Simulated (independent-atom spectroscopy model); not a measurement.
Simulated: specular X-ray reflectivity by Parratt recursion with Névot-Croce roughness and Henke factors; no beam divergence or background; θ is the grazing angle of incidence, not 2θ. Photon energy 6930.3 eV (λ = 1.7890 Å).

**Question.** A film of WO₃ lies on Si (density 2.33 g/cm³, roughness 0.28 nm). What thickness, density and surface roughness give this curve?

(θ (°), log₁₀ R): (0.100, -0.02), (0.150, -0.03), (0.200, -0.04), (0.250, -0.05), (0.300, -0.08), (0.350, -0.12), (0.400, -0.26), (0.450, -1.08), (0.500, -0.96), (0.550, -1.39), (0.600, -1.98), (0.650, -1.56), (0.700, -1.82), (0.750, -2.66), (0.800, -2.18), (0.850, -2.07), (0.900, -2.52), (0.950, -3.10), (1.000, -2.51), (1.050, -2.49), (1.100, -3.01), (1.150, -3.41), (1.200, -2.84), (1.250, -2.83), (1.300, -3.33), (1.350, -3.72), (1.400, -3.14), (1.450, -3.10), (1.500, -3.56), (1.550, -4.04), (1.600, -3.42), (1.650, -3.34), (1.700, -3.74), (1.750, -4.33), (1.800, -3.70), (1.850, -3.56), (1.900, -3.88), (1.950, -4.55), (2.000, -3.98), (2.050, -3.76)

**Answer.** The curve was made with thickness 24.2 nm, density 7.08 g/cm³ and roughness 0.18 nm. In a fit the fringe spacing fixes the thickness, the fringe contrast, and the critical angle where the film's is the higher one, the density, and the decay at high angle the roughness. Three successive clear minima on this grid, from 1.55° to 1.95°, give λ/(2Δsin θ) ≈ 26 nm without a refraction correction.
